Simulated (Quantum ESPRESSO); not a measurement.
## Electric field gradients in CaBr2 (changed cell)

```
CaBr2
1.0
    6.87620     0.00000     0.00000
    0.00000     6.87620     0.00000
    0.00000     0.00000     4.29227
Ca Br
2 4
Cartesian
  0.00000   0.00000   0.00000
  3.43810   3.43810   2.14614
  5.50954   1.36666   2.14614
  1.36666   5.50954   2.14614
  2.07144   2.07144   0.00000
  4.80476   4.80476   0.00000
```
The cell was made here from a computed Materials Project entry: strained by -2 % along the unique axis and by +1 % across it, atoms relaxed (PBE without dispersion, pw.x of a modified build of Quantum ESPRESSO, symmetry kept). The parent is CaBr2 in P4₂/mnm; whether this form has been observed was not checked. Stability against distortions was not tested.

Principal values are ordered |Vxx| ≤ |Vyy| ≤ |Vzz|, η = (Vxx − Vyy)/Vzz, and C_Q = eQVzz/h is given by its size. Cores are frozen. Against all-electron runs on small test molecules, this scheme's |Vzz| missed by −5 % on Br. Ca had no test against all-electron runs. Where η passes 0.9 the sign of Vzz means little. Static lattice: thermal averaging is not included.

Quadrupole moments taken as inputs (sizes, barn, from the tables of PySCF and pymatgen): ⁴³Ca 0.0408, ⁷⁹Br 0.313.

What do the calculations give at each independent site (field gradients by the PAW reconstruction of the field gradient on a scalar-relativistic PBE ground state (Quantum ESPRESSO, JTH datasets), 20 Ha, k-mesh 4×4×5 through Γ)?


| site | site symmetry | Vzz (10²¹ V/m²) | η_Q | ∣C_Q∣ (MHz) |
|---|---|---|---|---|
| Ca (atoms 1, 2) | mmm | 0.70 | 0.92 | 0.69 (⁴³Ca) |
| Br (atoms 3, 4, 5, 6) | m2m | -11.97 | 0.62 | 90.6 (⁷⁹Br) |
